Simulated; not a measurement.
# SrCu4As2: reading a single point

```
Sr As Cu
1.0
     2.09090    3.62155    0.00000
    -2.09090    3.62155    0.00000
     0.00000   -2.41436    7.77791
Sr As Cu
1 2 4
Direct
  0.00000 0.00000 0.00000
  0.24740 0.24740 0.74220
  0.75260 0.75260 0.25780
  0.14340 0.14340 0.43020
  0.85660 0.85660 0.56980
  0.43850 0.43850 0.31550
  0.56150 0.56150 0.68450
```

Single point with PBE, no spin polarisation. Cutoff 420 eV, PAW datasets, 8×8×8 Γ-centred k mesh, fermi-dirac filling (width 0.1 eV).

Task: Metal or insulator?

Result: It is a metal, with about 1.3 states/eV a cell as the mean within 0.25 eV of the Fermi level.

Task: What is the formation energy?

Result: -0.34 eV an atom against the elements' usual phases (free molecules for gases, crystals otherwise, with no correction for O₂ or N₂), so it is bound against them; other compounds may still compete. Relaxing would lower it.

Task: What do density and ELF say about some of the short contacts?

Result: As–Cu at 2.43 Å: least valence density 0.41 e/Å³ and ELF 0.35 there. Cu–Cu at 2.57 Å: least valence density 0.25 e/Å³ and ELF 0.21 there. Sr–As at 3.14 Å: least valence density 0.14 e/Å³ and ELF 0.11 there. Both are smooth PAW fields, read partly inside the augmentation spheres.

Task: What does the stress say?

Result: The pressure is 2.2 GPa (compression positive), so with the atoms held at these fractions the cell would first expand. The principal stresses 1.7, 1.7, 3.2 GPa differ, so its shape would change too.

Origin: a database entry at a rescaled volume.

Cost: the run behind this (7 atoms in its input) took 2.1 min of wall time on one thread (processor not recorded). The program was a development build.
